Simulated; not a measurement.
## From YSb to MgSb

```
Sb Y
1.0
     0.00000    3.12764    3.12764
     3.12764    0.00000    3.12764
     3.12764    3.12764    0.00000
Sb Y
1 1
Cartesian
  0.0000 0.0000 0.0000
  3.1276 3.1276 3.1276
```

All energies were calculated with an electronic-structure code (PBE; 420 eV; 9×9×9 Γ-centred mesh; fermi-dirac occupations of width 0.100 eV). Spin: none. Single points at fixed atoms.

Now every Y is replaced by Mg on the same fractional sites, and the cell goes from 30.59 to 24.23 Å³ an atom (a = 4.093 Å, b = 4.093 Å, c = 4.093 Å, α = 60.00°, β = 60.00°, γ = 60.00°; 10×10×10 Γ-centred mesh, fermi-dirac occupations of width 0.100 eV).

What changes?

The runs give:

| quantity | YSb | MgSb |
| --- | --- | --- |
| pressure (GPa) | -1.4 | 4.2 |
| formation energy (eV/atom) | -1.178 | -0.121 |

Mean Bader charges in e: Y +1.64 becomes Mg +1.48; Sb -1.64 → -1.48. Mg is about as electronegative as Y (Pauling 1.31 against 1.22); its site ends 0.16 e more negative, though valence and size count here beside electronegativity; the Sb atoms balance it. Neither shows a clear gap on its mesh. At these unrelaxed cells the formation energy of YSb is the lower, by 1.06 eV an atom.

Origins: YSb, a database entry at a slightly scaled volume; MgSb, a known structure type with other elements put in, at an estimated volume. An invented cell need not be a known compound.

Caveats: atoms and cells are not relaxed; pressure is positive in compression; a dash marks a value that doesn't apply or isn't given.

Time and hardware: of two timed runs behind this (inputs of 2 atoms), the shorter took 10 s of wall time and the longer 23 s, on one thread (processor not recorded). The program was a development build.
